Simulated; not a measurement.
## Calculated Mg-25 nuclear quadrupole resonance for Mg2Ti3O8

Cell: a computed structure from the Materials Project (it need not be an observed phase), taken as it stands.

Space group P6_3mc (No. 186); a = 5.9551, c = 9.5083 Å, γ = 120.00°.

```csv
site,Wyckoff,site symmetry,x,y,z
Mg1,2b,3m.,0.3333,0.6667,0.5228
Mg3,2b,3m.,0.3333,0.6667,0.9180
Ti,6c,.m.,0.8369,0.1631,0.7442
O11,6c,.m.,0.1638,0.3276,0.6464
O17,6c,.m.,0.4811,0.9623,0.3662
O21,2a,3m.,0.0000,0.0000,0.8510
O23,2b,3m.,0.6667,0.3333,0.6313
```

One atom of each set is listed.

Level of theory: DFT, r2SCAN, plane waves and PAW, scalar-relativistic, 500 eV cutoff, Γ-centred 5×5×3 k-points, Fermi–Dirac smearing 0.02 eV.

Mg-25: I = 5/2, Q = 199.4 mb (year-2017 value). Static lattice, zero field.

Problem. Predict the zero-field Mg-25 lines of each site.

Solution. For I = 5/2 and η = 0 the lines are 3|C_Q|/20 and twice that; η pulls their ratio below 2.

```tsv
site	atoms	V_zz (10²¹ V/m²)	C_Q (MHz)	η	line frequencies (MHz)
Mg1	2	-0.62	-2.97	0.00	0.445, 0.891
Mg3	2	1.23	5.94	0.00	0.891, 1.78
```

An axis of threefold or higher order runs through Mg1 and Mg3, so V_zz lies along it and η is zero.

At this cell the r2SCAN pressure is -5 GPa, so with r2SCAN the cell would shrink if it were relaxed. The entry's cell may itself be off. The largest force is 0.4 eV/Å, so the atoms aren't at the calculated equilibrium and relaxing them would move these values.

Run time: the run behind this (26 atoms in its input) took 2 min of wall time on one thread of Arm Neoverse V2. Launch command: `dft run input.yaml --threads 1 --pin off --max-ram 2560MiB --backend cpu --events-out ev --progress --plain --runs-dir out`. The host was shared with other jobs. The program was a development build.
